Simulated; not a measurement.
**What settings do to one calculation: Ge started on an O site in cubic perovskite KTaO3, 10 atoms, charge 0**

unnamed code (PAW, plane waves), atoms fixed. The base input:

```yaml
crystal:
  lattice:
    - [7.970878, 0.000000, 0.000000]
    - [0.000000, 3.985439, 0.000000]
    - [0.000000, 0.000000, 3.985439]
  atoms:
    - { symbol: K, position: [0.990669, 0.078400, 0.977517] }
    - { symbol: K, position: [0.503807, 0.965063, 0.995267] }
    - { symbol: Ta, position: [0.254109, 0.489878, 0.471247] }
    - { symbol: Ta, position: [0.745871, 0.508597, 0.531785] }
    - { symbol: O, position: [0.243781, 0.535273, 0.973798] }
    - { symbol: O, position: [0.751014, 0.527170, 0.018900] }
    - { symbol: O, position: [0.985999, 0.425121, 0.504166] }
    - { symbol: O, position: [0.244257, 0.987216, 0.535089] }
    - { symbol: O, position: [0.741631, 0.975575, 0.497714] }
    - { symbol: Ge, position: [0.503629, 0.548929, 0.501027] }
kpoints:
  mp_grid: { grid: [2, 2, 2], shift: [0.5, 0.5, 0.5] }
hamiltonian:
  xc: pbesol
scf:
  occupations: { method: fermi_dirac, width: 0.01 }
output:
  forces: true
  eigenvalues: true
  stress: true
  populations: true
```

Command:

```sh
dft run in.yaml --threads 8 --pin off --max-ram 13300MiB --runs-dir r --events-out ev --progress --plain
```

It converged in 9 iterations and 1 s of wall time on 8 threads of a Platinum 8488C processor, on a host shared with other runs; peak host memory 0.53 GiB; largest force component 20.00 eV/Å, pressure 41.66 GPa. The cutoff was the default, 420 eV. The base isn't a converged reference: it has few k points, and its atoms are unrelaxed, some of them close together. Each run below changes the keys shown and caps the iterations.

| run | changed | ending | iterations | free energy less the base (meV per atom) | rms change of forces (eV/Å) | change of pressure (GPa) | wall time (s, shared host) |
| --- | --- | --- | --- | --- | --- | --- | --- |
| 1 | mixing beta 1.5, max_iter 60, total_charge 2 | refused | – | – | – | – | – |
| 2 | ecutwfc 300 eV, xc pbe, dispersion rvv10, max_iter 90 | refused | – | – | – | – | – |
| 3 | dr2_threshold 0.0001, xc hf, max_iter 90 | converged | 78 | other zero | 3.152 | 14.26 | 22 CPU |
| 4 | dispersion d4, ecutrho_ratio 3, max_iter 80, k points the single k point (½, ½, ½) | converged | 45 | other zero | 2.595 | -6.09 | 1.7 CPU |
| 5 | occupations methfessel_paxton, max_iter 90 | converged | 12 | 0.0 | 0.009 | 0.00 | 1.2 CPU |
| 6 | ecutwfc 120 eV, max_iter 70 | converged | 12 | 35900.3 | 4.064 | -30.38 | 0.5 CPU |

«Other zero»: another functional, charge or dispersion term moves the zero of energy, so the difference says nothing of accuracy.

Runs with exact exchange count the iterations of all their loops.

**Question.** Which changes leave the result alone, and which of the same physical model moves the forces most?

**Answer.** None leaves the forces within 0.002 eV/Å. Run 6 (ecutwfc 120 eV, max_iter 70) moves them most among the runs with the same functional, charge and dispersion term, by 4.064 eV/Å.

**Question.** Why did some runs give no result?

**Answer.** - run 1: invalid value for `scf.mixing.beta`: must be finite and in (0, 1]; got 1.5
- run 2: inconsistent input (hamiltonian.dispersion, hamiltonian.xc): `dispersion: rvv10` has no transferable b for PBE exchange — Sabatini et al. (2013) fitted b=6.3 to rPW86, and the PBE refits of Peng & Perdew (2017) are task-dependent (b=6.6 S22 / b=10.0 layered). …

Hardware for the timed runs behind this: 8 threads of Intel Xeon Platinum 8488C. The machines were shared with other jobs. The program was a development build.
